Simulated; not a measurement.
**AcTe (rocksalt structure)**

Level of theory: DFT, PBE, scalar-relativistic, no spin polarisation; plane waves to 600 eV with PAW datasets, Γ-centred 10×10×10 mesh, 0.05 eV Gaussian smearing. The datasets are the program's generated set soft_2.

```xyz
2
Lattice="0.0000 3.3468 3.3468 3.3468 0.0000 3.3468 3.3468 3.3468 0.0000" Properties=species:S:1:pos:R:3 pbc="T T T"
Ac    3.3468    3.3468    3.3468
Te    0.0000    0.0000    0.0000
```

This is a trial structure made by placing the elements on a prototype's sites, so it needn't be the stable form.

The cell above was scaled in volume, its shape and atoms being fixed by the lattice's symmetry. Energies are counted from the cell above.

Cell and atoms are those of this level's equilibrium.

```csv
V (Å³/atom),ΔE (meV/atom),P (GPa)
35.43,20.9,3.4
35.99,10.7,2.4
36.74,?,?
37.49,0.0,0.0
38.24,2.3,-1.0
38.99,9.1,-1.9
40.11,26.3,-3.0
41.24,51.0,-4.0
```

Question: Fill in the withheld row.

Answer: ΔE (meV/atom): 2.6, P (GPa): 1.1.

Question: What do the points give for the equilibrium volume, the bulk modulus and its pressure derivative (third-order Birch–Murnaghan)?

Answer: V0 = 37.49 Å³/atom, B0 = 53 GPa, B0′ = 4.8.

B0·V0 = 52.5 GPa × 37.49 Å³ = 12.29 eV/atom sets the scale: near the minimum ΔE ≈ ½ B0 V0 x², with x = V/V0 − 1, and a pressure of 0.5 GPa squeezes the volume by about 1 %. At the ends of the curve: x = −5.5 % predicts 18.7 meV/atom and the run gives 20.9; x = +10.0 % predicts 61.3 meV/atom and the run gives 51.0. The lopsidedness is anharmonic: atoms resist being pushed together more than being pulled apart.

These numbers lack spin–orbit coupling. The cell is a metal with an odd number of electrons, and spin polarisation wasn't tried.

Time and hardware: 8 of the runs behind this (PBE single point; inputs of 2 atoms) took 4.5 to 18 s of wall time each (median 4.7 s), on 2 threads (processor not recorded). The program was a development build.
